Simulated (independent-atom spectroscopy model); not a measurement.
## SrGe₃Pt: microprobe k-ratios

Material: SrGe₃Pt, density 8.062 g/cm³ (from a DFT-relaxed cell). Simulated microprobe data: single-scattering Monte Carlo (8000 tracks, Dirac elastic cross sections, Joy-Luo stopping), k-ratios against notional pure-element standards, absorption on the way out, no fluorescence or Coster-Kronig feeding. H to Be give no line.

Input settings:

```yaml
task: "epma"
elements: ["Sr", "Ge", "Pt"]
counts: [1, 3, 1]
density: 8.062   # g/cm^3
beam_energy: 10.0   # keV
take_off_angle: 52.5   # deg
```

Beam 10 keV at normal incidence, take-off angle 52.5°.

```csv
line,mass share (%),k-ratio,k / mass fraction,escaping fraction,mean depth (nm)
Sr Lα,17.5,0.159,0.91,0.79,110
Ge Lα,43.5,0.424,0.97,0.78,120
Pt Mα,39.0,0.306,0.79,0.80,110
```

Run: 0.39 s of CPU time on 1 thread of Intel(R) Xeon(R) Processor @ 2.60GHz (shared host), peak memory 0.87 GiB. The time includes the standards where they had not yet been cached.
